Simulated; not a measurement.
SiRu:
```yaml
crystal:
  lattice:
    - [2.91398, 0.00000, 0.00000]
    - [0.00000, 2.91398, 0.00000]
    - [0.00000, 0.00000, 2.91398]
  atoms:
    - { symbol: Si, position: [0.50000, 0.50000, 0.50000] }
    - { symbol: Ru, position: [0.00000, 0.00000, 0.00000] }
```

Relaxed with r²SCAN. Special points in fractions of this cell's reciprocal vectors: Γ (0.000, 0.000, 0.000); X (0.000, 0.500, 0.000); M (0.500, 0.500, 0.000); R (0.500, 0.500, 0.500).

Task: List the band energies nearest the Fermi level at these points for the unnamed program at the r²SCAN with spin–orbit coupling level (PAW).

Result: In eV from the Fermi level; about four levels below and three above (degenerate sets whole), none deeper than 8.9 eV; points with the same levels are listed once.

```tsv
k	below	above
Γ	-1.14 -1.14 -1.14 -1.14 -0.92 -0.92	2.61 2.61 2.86 2.86 2.86 2.86
X	-3.57 -3.57 -0.71 -0.71	1.26 1.26 5.51 5.51
M	-2.80 -2.80 -2.68 -2.68	0.73 0.73 3.59 3.59
R	-7.62 -7.62 -3.11 -3.11	0.84 0.84 0.84 0.84
```

Space group Pm-3m (CsCl type). The workflow started from a Materials Project entry (that database holds measured and hypothetical structures alike); the Crystallography Open Database copy checked does not list it. Whether it is the stable phase at ambient conditions was not checked. The cell was relaxed with r²SCAN under the symmetry of its start; whether a distortion lowers the energy is not shown. The run is not spin-polarised.

Potentials: the earlier of the program's two PAW sets.
